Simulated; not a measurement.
Starting cell, ZrSiO$_{4}$ (zircon type, space group I4_1/amd):

```yaml
crystal:
  lattice:
    - [-3.33879, 3.33879, 3.01197]
    - [3.33879, -3.33879, 3.01197]
    - [3.33879, 3.33879, -3.01197]
  atoms:
    - { symbol: O, position: [0.13587, 0.31965, 0.81621] }
    - { symbol: O, position: [0.61413, 0.93035, 0.68379] }
    - { symbol: O, position: [0.24656, 0.93035, 0.31621] }
    - { symbol: O, position: [0.50344, 0.31965, 0.18379] }
    - { symbol: O, position: [0.68035, 0.86413, 0.18379] }
    - { symbol: O, position: [0.06965, 0.75344, 0.68379] }
    - { symbol: O, position: [0.06965, 0.38587, 0.31621] }
    - { symbol: O, position: [0.68035, 0.49656, 0.81621] }
    - { symbol: Si, position: [0.50000, 0.50000, 0.00000] }
    - { symbol: Si, position: [0.25000, 0.75000, 0.50000] }
    - { symbol: Zr, position: [0.75000, 0.25000, 0.50000] }
    - { symbol: Zr, position: [0.00000, 0.00000, 0.00000] }
```

The atoms are displaced by Q × the pattern below (from a DFPT mode at Γ, largest move 1; Q in Å), at fixed cell.

```csv
atom,x,y,z
O1,1.000,0.000,0.000
O2,-1.000,0.000,0.000
O3,1.000,0.000,0.000
O4,-1.000,0.000,0.000
O5,0.000,-1.000,0.000
O6,0.000,-1.000,0.000
O7,0.000,1.000,0.000
O8,0.000,1.000,0.000
```

Atoms not listed stay in place.

These are PBE (plane waves to 420 eV, PAW, scalar-relativistic) values and carry that method's errors. k mesh 6×6×6 (Γ-centred), Fermi-Dirac smearing 0.05 eV. E stands for the smeared free energy. The PAW data are the program's earlier set. ZrSiO4 is run without spin polarisation. ZrSiO4 was relaxed with its symmetry unable to fall. ΔE is measured from the undisplaced structure.

```json
[
 {"Q (Å)": "-0.100", "ΔE (meV/cell)": "153.0"},
 {"Q (Å)": "-0.067", "ΔE (meV/cell)": "67.7"},
 {"Q (Å)": "-0.033", "ΔE (meV/cell)": "16.9"},
 {"Q (Å)": "0.000", "ΔE (meV/cell)": "0.0"},
 {"Q (Å)": "0.033", "ΔE (meV/cell)": "16.9"},
 {"Q (Å)": "0.067", "ΔE (meV/cell)": "67.7"},
 {"Q (Å)": "0.100", "ΔE (meV/cell)": "153.0"}
]
```

### Question
Which DFPT wavenumber at Γ belongs to this mode?
A. 967 cm⁻¹
B. 355 cm⁻¹
C. 254 cm⁻¹
D. 826 cm⁻¹

### Answer
C, 254 cm⁻¹. The curvature of the scan gives 254 cm⁻¹

(A displaced cell: forces are minus the slopes of the energy, force constants its curvatures, and phonons follow from these.)
